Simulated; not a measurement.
With DFT-PBEsol with PAW potentials, NbGeO3 in the tetragonal phase (P4mm; Nb on 1b, Ge on 1a, O on 2c, O on 1b) relaxes to a = 3.989 Å, c = 4.075 Å. Its formation energy from the elements is -1.79 eV/atom, with no fitted shifts.

Electronic character: metallic (no gap). The magnetic state found is non-magnetic (starting moments vanished).

The start of the workflow was typed in or built on a structure type; neither database checked (COD, Materials Project) lists it. Whether it is the stable phase at ambient conditions was not checked. The cell was relaxed with PBEsol under the symmetry of its start; whether a distortion lowers the energy is not shown. The workflow began spin-polarised and lost its moments. The cell computed holds one magnetic atom, so no antiferromagnetic order was within reach. The references are the lowest solids computed at this level, not always the standard phases (solids in place of the gases). Spin–orbit coupling is left out wherever it is not named.

Potentials: the earlier of the program's two PAW sets. The files were generated under PBE; for other functionals the program regenerates the frozen cores, and for LDA and PBEsol the local potential too.
